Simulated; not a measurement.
W:
```cif
data_W2
_chemical_formula_sum 'W2'
_space_group_name_H-M_alt 'P63/mmc'
_space_group_IT_number 194
_space_group_name_Hall '-P 6c 2c'
_cell_length_a 2.75237
_cell_length_b 2.75237
_cell_length_c 4.88917
_cell_angle_alpha 90.000
_cell_angle_beta 90.000
_cell_angle_gamma 120.000
loop_
_atom_site_label
_atom_site_type_symbol
_atom_site_symmetry_multiplicity
_atom_site_Wyckoff_symbol
_atom_site_fract_x
_atom_site_fract_y
_atom_site_fract_z
_atom_site_occupancy
W1 W 2 d 0.66667 0.33333 0.25000 1
```

Relaxed at zero pressure with PBEsol in a plane-wave PAW code.

**Question.** The volume is raised by 3 % and shape and atoms relax at that volume. What pressure results, and how do the axes share the change?

**Answer.** -8.1 GPa; a 0.8 %, b 0.8 %, c 1.3 %; the energy rises by 12 meV/atom.

**Question.** Give the new structure.

**Answer.** 
Space group P6₃/mmc (No. 194); a = b = 2.775 Å, c = 4.955 Å, α = β = 90.00°, γ = 120.00°

```
atom  site  symmetry       x       y       z
----  ----  --------  ------  ------  ------
W       2d      -6m2  0.6667  0.3333  0.2500
```

The phase is kept; no other phase was compared at this pressure.

Space group P6_3/mmc (hcp (Mg type)). The start of the workflow was typed in or built on a structure type; the Crystallography Open Database copy checked does not list it. It is not the phase usual at ambient conditions (space group No. 229). The PBEsol relaxation kept the symmetry of its start; of distortions, only those at the zone centre were tested. No spin polarisation was allowed. Axis ratios of metals converge slowly with the k-mesh, so a and c are less sure than the volume. Spin–orbit coupling is left out wherever it is not named.

Potentials: the earlier of the program's two PAW sets. The files were generated under PBE; for other functionals the program regenerates the frozen cores, and for LDA and PBEsol the local potential too.
